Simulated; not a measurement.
CdSe with an Se vacancy: do the settings matter for the field gradients?

This input was run with an electronic-structure code:

```yaml
crystal:
  lattice:
    - [8.6, 0.0, 0.0]
    - [-4.3, 7.4478184726, 0.0]
    - [0.0, 0.0, 14.04]
  atoms:
    - { symbol: Cd, position: [0.1666666666, 0.3333333334, 0.0] }
    - { symbol: Cd, position: [0.1666666666, 0.3333333334, 0.5] }
    - { symbol: Cd, position: [0.1666666666, 0.8333333334, 0.0] }
    - { symbol: Cd, position: [0.1666666666, 0.8333333334, 0.5] }
    - { symbol: Cd, position: [0.6666666666, 0.3333333334, 0.0] }
    - { symbol: Cd, position: [0.6666666666, 0.3333333334, 0.5] }
    - { symbol: Cd, position: [0.6666666666, 0.8333333334, 0.0] }
    - { symbol: Cd, position: [0.6666666666, 0.8333333334, 0.5] }
    - { symbol: Cd, position: [0.3333333334, 0.1666666666, 0.25] }
    - { symbol: Cd, position: [0.3333333334, 0.1666666666, 0.75] }
    - { symbol: Cd, position: [0.3333333334, 0.6666666666, 0.25] }
    - { symbol: Cd, position: [0.3333333334, 0.6666666666, 0.75] }
    - { symbol: Cd, position: [0.8333333334, 0.1666666666, 0.25] }
    - { symbol: Cd, position: [0.8333333334, 0.1666666666, 0.75] }
    - { symbol: Cd, position: [0.8333333334, 0.6666666666, 0.25] }
    - { symbol: Cd, position: [0.8333333334, 0.6666666666, 0.75] }
    - { symbol: Se, position: [0.1666666666, 0.3333333334, 0.6925] }
    - { symbol: Se, position: [0.1666666666, 0.8333333334, 0.1925] }
    - { symbol: Se, position: [0.1666666666, 0.8333333334, 0.6925] }
    - { symbol: Se, position: [0.6666666666, 0.3333333334, 0.1925] }
    - { symbol: Se, position: [0.6666666666, 0.3333333334, 0.6925] }
    - { symbol: Se, position: [0.6666666666, 0.8333333334, 0.1925] }
    - { symbol: Se, position: [0.6666666666, 0.8333333334, 0.6925] }
    - { symbol: Se, position: [0.3333333334, 0.1666666666, 0.4425] }
    - { symbol: Se, position: [0.3333333334, 0.1666666666, 0.9425] }
    - { symbol: Se, position: [0.3333333334, 0.6666666666, 0.4425] }
    - { symbol: Se, position: [0.3333333334, 0.6666666666, 0.9425] }
    - { symbol: Se, position: [0.8333333334, 0.1666666666, 0.4425] }
    - { symbol: Se, position: [0.8333333334, 0.1666666666, 0.9425] }
    - { symbol: Se, position: [0.8333333334, 0.6666666666, 0.4425] }
    - { symbol: Se, position: [0.8333333334, 0.6666666666, 0.9425] }
total_charge: 2
kpoints:
  mp_grid: { grid: [3, 3, 2] }
scf:
  occupations: { method: fermi_dirac, width: 0.01 }
  algorithm: density_mixing
  convergence: { dr2_threshold: 1.0e-11 }
hamiltonian:
  xc: pbe
  pseudopotentials: { kind: paw }
output:
  forces: true
  stress: true
  populations: true
  efg: { contact_densities: true }
accuracy: medium
```

It converged. Of its output the block on the nuclei alone is shown, without the SCF iterations, energies, forces and stress (one atom of each set, the first 14 sets):

```
--- PAW observables at the nuclei: V_zz in 10²¹ V/m², potentials from the cell's mean, atoms counted from 1 ---
  atom   1  Cd V_zz =   +20.952528   η = 0.0000   by run symmetry: allowed
            electrostatic potential = -7703.477563 V   contact ρ = 1035921.901109 e/Å³
  atom   2  Cd V_zz =    +2.261702   η = 0.0000   by run symmetry: allowed
            electrostatic potential = -7704.027863 V   contact ρ = 1035907.673829 e/Å³
  atom   3  Cd V_zz =    +4.035046   η = 0.1836   by run symmetry: allowed
            electrostatic potential = -7704.024619 V   contact ρ = 1035908.623167 e/Å³
  atom   4  Cd V_zz =    +2.231978   η = 0.5145   by run symmetry: allowed
            electrostatic potential = -7704.039732 V   contact ρ = 1035908.712005 e/Å³
  atom   9  Cd V_zz =   +18.656038   η = 0.0944   by run symmetry: allowed
            electrostatic potential = -7703.200721 V   contact ρ = 1035920.868582 e/Å³
  atom  10  Cd V_zz =    +4.585769   η = 0.0364   by run symmetry: allowed
            electrostatic potential = -7704.122875 V   contact ρ = 1035909.416522 e/Å³
  atom  15  Cd V_zz =    +1.346527   η = 0.0000   by run symmetry: allowed
            electrostatic potential = -7703.859412 V   contact ρ = 1035907.728941 e/Å³
  atom  16  Cd V_zz =    +2.792914   η = 0.0000   by run symmetry: allowed
            electrostatic potential = -7704.185097 V   contact ρ = 1035908.758517 e/Å³
  atom  17  Se V_zz =    -1.358154   η = 0.0000   by run symmetry: allowed
            electrostatic potential = -4709.766153 V   contact ρ = 262876.772160 e/Å³
  atom  18  Se V_zz =   +14.047326   η = 0.3907   by run symmetry: allowed
            electrostatic potential = -4709.197822 V   contact ρ = 262878.510148 e/Å³
  atom  19  Se V_zz =    +0.234738   η = 0.6500   by run symmetry: allowed
            electrostatic potential = -4709.709382 V   contact ρ = 262877.312341 e/Å³
  atom  24  Se V_zz =    +9.402478   η = 0.0406   by run symmetry: allowed
            electrostatic potential = -4709.420125 V   contact ρ = 262878.141797 e/Å³
  atom  25  Se V_zz =    +8.184954   η = 0.1949   by run symmetry: allowed
            electrostatic potential = -4709.485543 V   contact ρ = 262877.960480 e/Å³
  atom  30  Se V_zz =    -0.831239   η = 0.0000   by run symmetry: allowed
            electrostatic potential = -4709.733640 V   contact ρ = 262876.310262 e/Å³
```

(1) Can these gradients be trusted, and how do they compare with a run on standard settings?

## Answers

(1) They agree with the standard run. Against the standard input the change is `scf.algorithm`: not typed → density_mixing; `accuracy`: not typed → medium; `scf.convergence.dr2_threshold`: not typed → 1e-11. A site carries the number of its first atom; V_zz in 10²¹ V/m².

| site | atom | V_zz standard | η standard | V_zz here | η here |
| --- | --- | --- | --- | --- | --- |
| Cd1 | 1 | 21.0 | 0.00 | 21.0 | 0.00 |
| Cd2 | 2 | 2.26 | 0.00 | 2.26 | 0.00 |
| Cd4 | 4 | 2.23 | 0.51 | 2.23 | 0.51 |
| Cd9 | 9 | 18.66 | 0.09 | 18.66 | 0.09 |
| Cd10 | 10 | 4.59 | 0.04 | 4.59 | 0.04 |
| Cd15 | 15 | 1.35 | 0.00 | 1.35 | 0.00 |
| Se17 | 17 | -1.36 | 0.00 | -1.36 | 0.00 |
| Se18 | 18 | 14.05 | 0.39 | 14.05 | 0.39 |
| Se19 | 19 | 0.23 | 0.65 | 0.23 | 0.65 |
| Se24 | 24 | 9.40 | 0.04 | 9.40 | 0.04 |
| Se25 | 25 | 8.18 | 0.19 | 8.18 | 0.19 |
| Se31 | 31 | -2.05 | 0.00 | -2.05 | 0.00 |

All printed values agree. The table leaves out 3 of the 15 sites, with |V_zz| up to 4.04; their tensors move by 0.01 at most along any direction. SCF iterations: 13 and 21.

On the reference run: The run isn't spin-polarised, and a state with spin may lie lower. The defect repeats with the cell of 31 atoms, so it feels its images: sites between two images don't show the values beside a lone defect, and zeros or small values of η there can come from the images' arrangement. Cd and Se carry a gradient in the pure host already, so the values there aren't the defect's effect alone. A uniform background compensates the cell's charge. The defect cell has no gap above 0.1 eV on its mesh, so the values can hang on the smearing and the k-mesh. Without spin–orbit coupling (the program notes it for Cd) the gradients can shift by some per cent, and by up to a factor of two, as the program warns. The neighbours have not yet relaxed around the defect (largest force 0.90 eV/Å), so a real crystal will differ.

Cost: of two timed runs behind this (inputs of 31 atoms), the shorter took 2.1 min of wall time and the longer 2.8 min, on 4 threads of Arm Neoverse V1. Launch command: `dft run input.yaml --threads 4 --pin off --max-ram 8192MiB --backend cpu --events-out ev --progress --plain --runs-dir out`. The machines were shared, so the times are rough. The program was a development build.
